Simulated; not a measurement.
This cell of CsPbF$_{3}$ (cubic perovskite) is off equilibrium:

```yaml
crystal:
  lattice:
    - [4.83343, 0.00000, 0.00000]
    - [0.00000, 4.83343, 0.00000]
    - [0.00000, 0.00000, 4.83343]
  atoms:
    - { symbol: Cs, position: [0.28690, 0.50000, 0.50000] }
    - { symbol: Pb, position: [0.00000, 0.00000, 0.00000] }
    - { symbol: F, position: [0.00000, 0.50000, 0.00000] }
    - { symbol: F, position: [0.50000, 0.00000, 0.00000] }
    - { symbol: F, position: [0.00000, 0.00000, 0.50000] }
```

These are r2SCAN (plane waves to 500 eV, PAW, scalar-relativistic) values and carry that method's errors. k mesh 6×6×6 (Γ-centred), Fermi-Dirac smearing 0.05 eV. E stands for the smeared free energy. Compression counts positive. CsPbF3 was relaxed with its symmetry unable to fall. Spin-orbit coupling is left out, though Pb is heavy.

### Question
Predict the force on every atom, in eV/Å.

### Answer
| atom | Fx | Fy | Fz |
|---|---|---|---|
| Cs1 | 1.312 | 0.000 | 0.000 |
| Pb2 | -0.716 | 0.000 | 0.000 |
| F3 | -0.276 | 0.000 | 0.000 |
| F4 | -0.044 | 0.000 | 0.000 |
| F5 | -0.276 | 0.000 | 0.000 |

### Question
Give the stress tensor in GPa and the pressure.

### Answer
```
   1.63     0.00     0.00
   0.00     4.83     0.00
   0.00     0.00     4.83
```
The pressure, a third of the trace, is 3.76 GPa.

### Question
In it atom 1 sits (-1.030, 0.000, 0.000) Å away from its relaxed site. What is its energy relative to the relaxed cell?

### Answer
524 meV/cell.

(For displaced atoms, the force is minus the slope of the energy, and its curvature is a force constant, which sets phonon frequencies.)
